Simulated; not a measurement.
According to PBE (plane waves, PAW), HfO₂ in the orthorhombic phase (Pca2_1; Hf on 4a, O on 4a, O on 4a) relaxes to a = 5.294 Å, b = 5.070 Å, c = 5.102 Å. O on 4a has 3 nearest neighbours from 2.04 Å (trigonal planar). Its formation energy from the elements is -3.41 eV/atom, with no fitted shifts.

The Kohn–Sham gap is 4.37 eV (indirect). Gap from PBE with spin–orbit coupling: 4.31 eV. Electrons at the band edge weigh 1.3, 1.9, 6.3 mₑ (principal values). The hole mass is 1.0, 2.0, 15 mₑ (principal values).

The bulk modulus is 191 GPa.

The cell was relaxed with PBE under the symmetry of its start. No spin polarisation was allowed. The references are the lowest solids computed at this level, not always the standard phases (solids in place of the gases). Scalar-relativistic: spin–orbit coupling is off unless named, which matters more the heavier the elements.

Potentials: the earlier of the program's two PAW sets.
